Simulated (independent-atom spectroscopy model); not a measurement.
**X-ray reflectivity of CuO / MoS₂ / Pt / Si**

Model calculation of the specular X-ray reflectivity by Parratt recursion with Névot-Croce roughness and Henke factors; no beam divergence or background; θ is the grazing angle of incidence, not 2θ. Photon energy 8047.8 eV; layers from the top.

```csv
layer,density (g/cm³),thickness (nm),roughness of its top (nm)
CuO,5.97,21.1,0.89
MoS₂,4.39,36.3,0.82
Pt,18.29,24.7,0.16
Si,2.33,substrate,0.74
```

(θ (°), log₁₀ R): (0.060, 0.00), (0.070, 0.00), (0.080, 0.00), (0.090, 0.00), (0.100, -0.01), (0.110, -0.01), (0.120, -0.01), (0.130, -0.01), (0.140, -0.01), (0.150, -0.01), (0.160, -0.01), (0.170, -0.01), (0.180, -0.01), (0.190, -0.01), (0.200, -0.01), (0.210, -0.01), (0.220, -0.01), (0.230, -0.02), (0.240, -0.02), (0.250, -0.02), (0.260, -0.02), (0.270, -0.02), (0.280, -0.03), (0.290, -0.03), (0.300, -0.05), (0.310, -0.07), (0.320, -0.07), (0.330, -0.13), (0.340, -0.48), (0.350, -0.28), (0.360, -0.25), (0.370, -0.49), (0.380, -1.29), (0.390, -0.52), (0.400, -0.39), (0.410, -0.55), (0.420, -0.95), (0.430, -0.61), (0.440, -0.37), (0.450, -0.34), (0.460, -0.43), (0.470, -0.67), (0.480, -0.73), (0.490, -0.52), (0.500, -0.44), (0.510, -0.48), (0.520, -0.63), (0.530, -0.78), (0.540, -0.75), (0.550, -0.72), (0.560, -0.79), (0.570, -0.96), (0.580, -1.20), (0.590, -1.36), (0.600, -1.19), (0.610, -1.03), (0.620, -1.05), (0.630, -1.24), (0.640, -1.56), (0.650, -1.93)

The reflectivity stays below one half from 0.37° on. Away from its ends the grid shows 6 minima deeper than 0.02 in log₁₀ R, and log₁₀ R is -1.9 at 0.65°.
